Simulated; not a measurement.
CmPt₃ in the TiAl3-type structure

Level of theory: DFT, PBEsol, scalar-relativistic, collinear spin; plane waves to 420 eV with PAW datasets, Γ-centred 10×10×10 mesh, 0.05 eV Gaussian smearing; PAW files: the program's generated set soft_2.

```cif
data_structure
_symmetry_space_group_name_H-M 'P 1'
_symmetry_Int_Tables_number 1
_cell_length_a 5.0778
_cell_length_b 5.0778
_cell_length_c 5.0778
_cell_angle_alpha 132.464
_cell_angle_beta 132.464
_cell_angle_gamma 69.497
_cell_volume 69.90
loop_
_atom_site_label
_atom_site_type_symbol
_atom_site_fract_x
_atom_site_fract_y
_atom_site_fract_z
_atom_site_occupancy
Cm1 Cm 0.00000 0.00000 0.00000 1
Pt1 Pt 0.50000 0.50000 0.00000 1
Pt2 Pt 0.75000 0.25000 0.50000 1
Pt3 Pt 0.25000 0.75000 0.50000 1
```

This is a trial structure made by placing the elements on a prototype's sites, so it needn't be the stable form.

Magnetic state: ferromagnetic, site spin moments Cm 6.52 μB.

Path: Γ–X–P–N–Γ–M–S | S0–Γ | X–R | G–M, with Γ = (0.000, 0.000, 0.000), X = (0.000, 0.000, 0.500), P = (0.250, 0.250, 0.250), N = (0.000, 0.500, 0.000), M = (0.500, 0.500, -0.500), S = (0.310, 0.690, -0.310), S0 = (-0.310, 0.310, 0.310), R = (-0.120, 0.120, 0.500), G = (0.500, 0.500, -0.120) in reciprocal vectors of the calculation's cell.

**Question.** Is it a metal or an insulator, and if it has a gap, where are the band edges on this path?

**Answer.** A metal: bands cross the Fermi level.

Bands as a text map, energy in eV from the Fermi level (dashes), each leg drawn with the same width, + spin up, o spin down, # both:
```
  5.57 |  o  o     o++    +####  #      o +++++#####++#+o             o##+#++
  5.14 | o   +o   o+      oo +++++o    o +   oo ++++o+ o+o         ooooo+++  
  4.71 | ++ oooooo#      oo+###   +o  o +   o+++  ++ o++o+o oooooooooo#++  o 
  4.29 |o  o ++#++ oo   oo++++ oooo#ooo#oooo#oooo   + o++o#o##+++++##+++   #o
  3.86 |#o o+    +++ oooo+    +# #########++#+++ o   + o ###     o#+++    o++
  3.43 |++o#o      o#++++     o +###+++  ++ +o  + oooo++o##+    o++       o+ 
  3.00 |oo+#ooooooo ++     ooo +  +#oo ++     o  +++ + o+o#oooo#+       oo+  
  2.57 |##o###oo####oooooooo###oo#o##oooooooo#oooooo#ooo####oo#ooooooooo##ooo
  2.14 |oooo################oooo#oooo#oooooooooooooooooooooo############o#ooo
  1.71 |oooo #ooooooooooo#oooooo ooooo#ooooooo+        +o#oooooo##ooooooooooo
  1.29 |  # o  ++         +o   #o #   o      o        +o o  ++    ###   +o   
  0.86 |      #oo#+        +oo#        #      o+     oo +   oo##     #  o    
  0.43 |## ###    o#       +++   # ##########  o++###+  o+##    #####  +   ##
  0.00 |--#++++-----#+++++#o###+###-----#++--#++##++---+#o-----------####+#--
 -0.43 |++ oooo#####+####o++o#o#o++++++++############### +++#####+++++#######
 -0.86 |###+++####ooo#######+++++#####################++##############o #####
 -1.29 |######++++####+####+++##########++##########+++#####++#######++++####
 -1.71 |####################oo###########+#####++####o#########++++++#+##+###
 -2.14 |oo###########   #########+#ooo++#oo  ooo##+++#####oo###########o#oo  
 -2.57 |###+#+###############+##+#######+++############+#################+###
 -3.00 |#o+  ##################o###o##+#o +++++#o#######oo################+++
 -3.43 |#############################   +######+++++##o+#############+++++###
 -3.86 |  ##++###       +####+#####  #o         o####+###   ##########  #    
 -4.29 |#### #+oo##o     #############+#    oo####++o#######ooo####+++## ##o 
 -4.71 |  #+# #++########## oo+###o   ######+########++##o  +++        ###o+#
 -5.14 |######     +##o##o####   ########+###########   ####          oo#####
 -5.57 |##   #############+   #   +####++#######+    #   +###################
 -6.00 |    o #####+           o          o##+        o     #######+++    +##
        Γ      X      P      N      Γ      M      SS       ΓX      RG       M
```

Without a U the 5f levels of Cm lie too near the Fermi level, so their share of the states there, and what hangs on it, is overstated. No spin–orbit coupling, a notable omission for heavy elements. Site moments are of spin, integrated over atomic spheres. Only parallel moments were tried, so the real magnetic order may be another.

Cost: the run behind this (4 atoms in its input, 2 SCF iterations) took 37 s on 4 threads (processor not recorded). The program was a development build.
